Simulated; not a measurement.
AgI (rock salt, Fm-3m) under volume change, PBEsol (plane waves, PAW), scaled uniformly.

```csv
V (Å³/atom),E − E(relaxed) (meV/atom),P (GPa),gap on the k-mesh (eV)
24.392,39.0,5.73,0.10
25.196,16.2,3.44,0.20
26.000,3.8,1.56,0.29
26.804,0.0,0.00,0.38
27.608,3.3,-1.28,0.46
28.413,12.4,-2.33,0.54
29.217,26.3,-3.19,0.62
```

### Question
What does a third-order Birch–Murnaghan fit give for V₀, B₀ and B′?

### Answer
V₀ = 26.81 Å³/atom, B₀ = 46.9 GPa, B′ = 5.4.

This is a known high-pressure phase of the composition, relaxed here at zero pressure and then scaled in volume, all without thermal motion. Symmetry was held in the PBEsol relaxation; its stability against distortions is not shown here. The run is not spin-polarised. Scalar-relativistic: spin–orbit coupling is off unless named, which matters more the heavier the elements.

Potentials: the earlier of the program's two PAW sets. The files were generated under PBE; for other functionals the program regenerates the frozen cores, and for LDA and PBEsol the local potential too.
